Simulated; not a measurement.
C (space group R-3m): scan of one atom of the cell

C (space group R-3m)

```
CELL_PARAMETERS angstrom
      1.22764     0.70878     3.34924
     -1.22764     0.70878     3.34924
      0.00000    -1.41755     3.34924
ATOMIC_POSITIONS crystal
  C  0.33335 0.33335 0.33335
  C  0.66665 0.66665 0.66665
```

Scan: atom 1 (C, nearest neighbour C at 1.418 Å; its periodic images, 2.5 Å or more away, move with it) is displaced along Cartesian z, direction (0.000, 0.000, 1.000) in Cartesian axes, by s. The other atoms stay.

Calculation: r2SCAN+rVV10 (plane waves to 500 eV, PAW, scalar-relativistic). k mesh 13×13×13 (Γ-centred), Fermi-Dirac smearing 0.05 eV. The energy includes the smearing's −TS. Stress and pressure are positive under compression. F∥ is the force on the atom along that direction. C was relaxed with its symmetry unable to fall. The relaxation of C began in C2/m and ended in this group. This is one of several known forms of C; the measured ambient cells at hand have space group No. 194 or 225 or 227. ΔE is measured from the undisplaced structure.

```
s (Å)   ΔE (meV/cell)  F∥ (eV/Å)  P (GPa)
------  -------------  ---------  -------
-0.280            681      4.894     -4.1
-0.224            434      3.900     -2.7
-0.168            244      2.913     -1.6
-0.112            108      1.935     -0.7
-0.056             27      0.964     -0.2
0.000               0     -0.001      0.0
0.056              27     -0.963     -0.2
0.112             108     -1.923     -0.7
0.168             242     -2.884     -1.6
0.224             431     -3.843     -2.8
0.280             673     -4.795     -4.3
```

Derived quantities:

```
Item                                                                                                                                             Result
--------------------------------------------------------  ---------------------------------------------------------------------------------------------
Energy at s = 0.280 Å                                                                                                                      673 meV/cell
Force along the line at s = -0.280 Å                                                                                                          4.89 eV/Å
Shape of the curve                                                                       a single well with its minimum at or next to zero displacement
Force constant k = d²E/ds² at s = 0 (finite differences)                                                                                     17.2 eV/Å²
Harmonic estimate at the end of the scan                  ½ks² = 674 meV/cell against the computed 673 meV/cell, so the well is close to harmonic there
Zone-centre optical wavenumber from k                                                                                                          882 cm⁻¹
```

(A displaced cell: forces are minus the slopes of the energy, force constants its curvatures, and phonons follow from these.)
